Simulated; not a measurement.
**SnTeO3, first-principles data**

SnTeO₃:
```xyz
10
Lattice="2.7623 1.5948 10.0257 -2.7623 1.5948 10.0257 0.0000 -3.1897 10.0257" Properties=species:S:1:pos:R:3 pbc="T T T"
Sn     0.0000     0.0000    21.6736
Sn     0.0000     0.0000     6.6351
Te     0.0000     0.0000    28.6882
Te     0.0000     0.0000    13.6496
O     -0.9997     1.8483    17.7985
O      2.1005    -0.0584    17.7985
O     -1.1008    -1.7899    17.7985
O      0.6618     1.5365    12.7856
O      0.9997    -1.3414    12.7856
O     -1.6615    -0.1951    12.7856
```

Space group R3c (No. 161); conventional cell a = 5.5247 Å, b = 5.5247 Å, c = 30.0771 Å, α = 90.00°, β = 90.00°, γ = 120.00°.

Method: DFT-PBE with PAW potentials. The cell and atoms are relaxed at this level. Other levels are named where they apply.

Cell and energy:

```yaml
volume_per_atom: 26.50 Å³
density: 3.69 g/cm³
Formation energy from the elements (no fitted shifts): -1.04 eV/atom
```

Electronic structure:

```yaml
band_gap: 2.70 eV (indirect)
valence_band_maximum: at Γ
conduction_band_minimum: at F (3 equivalent valleys)
smallest_direct_gap_on_the_standard_path: 2.80 eV
electron_effective_mass: 0.68, 4.0, 6.3 mₑ (principal values)
hole_effective_mass: 0.58, 0.58, 1.8 mₑ (principal values)
```

The start of the workflow was typed in or built on a structure type; neither database checked (COD, Materials Project) lists it. Its standing as an ambient phase is unchecked. Symmetry was held in the PBE relaxation; whether a distortion lowers the energy is not shown. The volume moved by 110 % from the start of the relaxation. The references are the lowest solids computed at this level, not always the standard phases (solids in place of the gases). Scalar-relativistic: spin–orbit coupling is off unless named, which matters more the heavier the elements.

Potentials: the earlier of the program's two PAW sets.
